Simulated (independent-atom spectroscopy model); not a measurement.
## X-ray reflectivity of ZnO / La / Au / B₄C / Al₂O₃

Simulated: specular X-ray reflectivity by Parratt recursion with Névot-Croce roughness and Henke factors; no beam divergence or background; θ is the grazing angle of incidence, not 2θ. Photon energy 8047.8 eV; layers from the top.

| layer | density (g/cm³) | thickness (nm) | roughness of its top (nm) |
| --- | --- | --- | --- |
| ZnO | 5.11 | 2.04 | 0.15 |
| La | 5.3 | 3.57 | 0.68 |
| Au | 16.93 | 22.8 | 0.78 |
| B₄C | 2.46 | 17.8 | 0.3 |
| Al₂O₃ | 3.95 | substrate | 0.73 |

| θ (°) | log₁₀ R |
| --- | --- |
| 0.07 | -0.01 |
| 0.09 | -0.02 |
| 0.11 | -0.02 |
| 0.13 | -0.02 |
| 0.15 | -0.03 |
| 0.17 | -0.03 |
| 0.19 | -0.04 |
| 0.21 | -0.05 |
| 0.23 | -0.05 |
| 0.25 | -0.06 |
| 0.27 | -0.07 |
| 0.29 | -0.08 |
| 0.31 | -0.10 |
| 0.33 | -0.11 |
| 0.35 | -0.13 |
| 0.37 | -0.15 |
| 0.39 | -0.18 |
| 0.41 | -0.22 |
| 0.43 | -0.26 |
| 0.45 | -0.32 |
| 0.47 | -0.40 |
| 0.49 | -0.51 |
| 0.51 | -0.66 |
| 0.53 | -0.91 |
| 0.55 | -1.27 |
| 0.57 | -1.36 |
| 0.59 | -1.25 |
| 0.61 | -1.28 |
| 0.63 | -1.53 |
| 0.65 | -2.03 |
| 0.67 | -1.90 |
| 0.69 | -1.53 |
| 0.71 | -1.42 |
| 0.73 | -1.48 |
| 0.75 | -1.71 |
| 0.77 | -2.07 |
| 0.79 | -2.30 |
| 0.81 | -2.04 |
| 0.83 | -1.78 |
| 0.85 | -1.69 |
| 0.87 | -1.76 |
| 0.89 | -2.02 |
| 0.91 | -2.56 |
| 0.93 | -3.03 |
| 0.95 | -2.50 |
| 0.97 | -2.23 |
| 0.99 | -2.16 |
| 1.01 | -2.23 |
| 1.03 | -2.44 |
| 1.05 | -2.85 |
| 1.07 | -3.89 |
| 1.09 | -3.70 |
| 1.11 | -2.96 |
| 1.13 | -2.74 |
| 1.15 | -2.75 |
| 1.17 | -2.92 |
| 1.19 | -3.19 |
| 1.21 | -3.39 |
| 1.23 | -3.34 |
| 1.25 | -3.25 |

The reflectivity stays below one half from 0.45° on. Away from its ends the grid shows 6 minima deeper than 0.02 in log₁₀ R, and log₁₀ R is -3.3 at 1.25°.
